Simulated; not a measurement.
# Li3Ac

Computed with an electronic-structure code (plane waves, PAW, 600 eV cutoff): PBE, scalar-relativistic, no spin polarisation, 10×10×10 k-mesh, Gaussian smearing of 0.05 eV; PAW files: the program's generated set soft_2.

```
Ac Li
1.0
    -2.38424    2.38424    4.91152
     2.38424   -2.38424    4.91152
     2.38424    2.38424   -4.91152
Ac Li
1 3
Direct
  0.00000 0.00000 0.00000
  0.75000 0.25000 0.50000
  0.25000 0.75000 0.50000
  0.50000 0.50000 0.00000
```

The chain of runs began from a structure of the Materials Project database, expanded in volume; all values here are this work's own. Such entries can be computed or ordered models and not known phases.

Cell and atoms are those of this level's equilibrium.

Path: Γ–X–P–N–Γ–M–S | S0–Γ | X–R | G–M, with Γ = (0.000, 0.000, 0.000), X = (0.000, 0.000, 0.500), P = (0.250, 0.250, 0.250), N = (0.000, 0.500, 0.000), M = (0.500, 0.500, -0.500), S = (0.309, 0.691, -0.309), S0 = (-0.309, 0.309, 0.309), R = (-0.118, 0.118, 0.500), G = (0.500, 0.500, -0.118) in reciprocal vectors of the calculation's cell.

Task: Is it a metal or an insulator, and if it has a gap, where are the band edges on this path?

Result: A metal: bands cross the Fermi level.

Levels between -3 and 5 eV from the Fermi level at the path's named points:
| point | below E_F (eV) | above E_F (eV) |
| --- | --- | --- |
| Γ | -0.26 | 0.28 0.51 0.51 1.15 2.69 2.92 2.92 3.30 4.53 4.53 4.60 4.70 |
| X | -1.61 -0.47 | 0.19 0.32 0.58 0.72 1.05 3.51 3.52 3.86 4.29 4.39 4.56 4.61 4.62 4.73 |
| P | -1.26 -0.93 -0.18 -0.18 | 0.98 0.98 2.33 2.98 3.55 3.86 3.92 3.92 4.56 4.56 4.62 4.70 |
| N | -2.28 -0.94 -0.91 | 0.54 1.29 1.83 1.89 3.14 3.35 3.48 3.67 4.49 4.50 4.66 4.83 |
| M | -2.65 -1.44 -0.22 | 1.50 1.64 1.64 2.30 2.30 2.87 3.37 3.71 3.71 4.15 4.41 |
| S and S0 | -1.88 -1.37 -0.89 | 0.69 1.03 1.91 1.92 2.95 3.52 3.68 3.69 4.04 4.45 4.59 4.75 |
| R and G | -1.40 -0.90 -0.15 | 0.22 0.85 0.90 1.03 3.06 4.03 4.20 4.28 4.46 4.53 4.56 4.60 4.63 |

For elements this heavy, spin–orbit coupling would shift levels and gaps; it isn't included here.

Timing: the PBE single point behind this (4 atoms in its input) needed 77 s (wall time) on 2 threads (processor not recorded). Launch command: `dft run input.yaml --threads 2 --pin off --max-ram 2662MiB --backend cpu --events-out ev --progress --plain --runs-dir out`. The program was a development build.
